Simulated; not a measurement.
Theory: DFT PBE, scalar-relativistic, plane waves, PAW. All cells share a 420 eV cutoff and Γ-centred k meshes spaced at most about 0.3 Å⁻¹ (about 0.25 or finer for metals, 2π included). Spin is collinear in cells that carry moments; the others ran without spin or lost their moments.

Each guess is relaxed in cell and atoms at zero pressure, on a coarse mesh first where it starts far from rest and then on a converged one. The steps can't lower the symmetry of the start, but it can rise. Energies are static (0 K, no zero-point motion).

Two unrelaxed guesses for TaTeF2:

Guess 1.

```cif
data_structure
_symmetry_space_group_name_H-M 'P6/mmm'
_symmetry_Int_Tables_number 191
_cell_length_a 3.8083
_cell_length_b 3.8083
_cell_length_c 5.8302
_cell_angle_alpha 90.000
_cell_angle_beta 90.000
_cell_angle_gamma 120.000
_cell_volume 73.23
loop_
_atom_site_label
_atom_site_type_symbol
_atom_site_symmetry_multiplicity
_atom_site_Wyckoff_symbol
_atom_site_fract_x
_atom_site_fract_y
_atom_site_fract_z
_atom_site_occupancy
Ta1 Ta 1 b 0.00000 0.00000 0.50000 1
Te1 Te 1 a 0.00000 0.00000 0.00000 1
F1 F 2 c 0.33333 0.66667 0.00000 1
```

Guess 2.

```cif
data_structure
_symmetry_space_group_name_H-M 'P6_3/mmc'
_symmetry_Int_Tables_number 194
_cell_length_a 3.4157
_cell_length_b 3.4157
_cell_length_c 13.2706
_cell_angle_alpha 90.000
_cell_angle_beta 90.000
_cell_angle_gamma 120.000
_cell_volume 134.09
loop_
_atom_site_label
_atom_site_type_symbol
_atom_site_symmetry_multiplicity
_atom_site_Wyckoff_symbol
_atom_site_fract_x
_atom_site_fract_y
_atom_site_fract_z
_atom_site_occupancy
Ta1 Ta 2 a 0.00000 0.00000 0.00000 1
Te1 Te 2 c 0.33333 0.66667 0.25000 1
F1 F 4 f 0.33333 0.66667 0.59500 1
```

Problem. Where do they end, and which end is lower?

Solution. Guess 2 ends lower, by 1.40 eV/atom. Guess 1: P6/mmm at 18.3 Å³/atom → P6/mmm at 20.0 Å³/atom; Guess 2: P6_3/mmc at 16.8 Å³/atom → P6_3/mmc at 21.3 Å³/atom. Counting F or Te atoms around Ta (for each partner element, those within 1.25 times its shortest distance or 1.15 times the sum of covalent radii, where it is the nearest in units of that sum or under 1.3), the end of guess 1 has Ta 2 and the end of guess 2 has Ta 6. The end of guess 2 holds Te–Te nets (shortest 2.95 Å); in the end of guess 1 the shortest Te–Te distance is 4.09 Å. End of guess 1. Conventional cell: a = 4.086 Å, c = 5.523 Å. Ta is surrounded by 2 Te at 2.76 Å; Te has 6 F at 2.36 Å and 2 Ta at 2.76 Å; F has 3 F at 2.36 Å and 3 Te at 2.36 Å. End of guess 2. Conventional cell: a = 2.946 Å, c = 22.700 Å. Ta has 6 F at 2.28 Å and 6 Ta at 2.95 Å; Te is surrounded by 6 Te at 2.95 Å; F has 3 Ta at 2.28 Å.

Ends held by symmetry can be saddle points. No dispersion correction is applied, so the spacing and binding between layers, chains or molecules are poorly described (P6_3/mmc), and this can change margins and order among such cells. Spin–orbit coupling, which can matter for Ta and Te, is left out. The magnetic state reached may not be the lowest. Some structure types and database cells were kept out of the candidates from the start, so a known form may be missing.
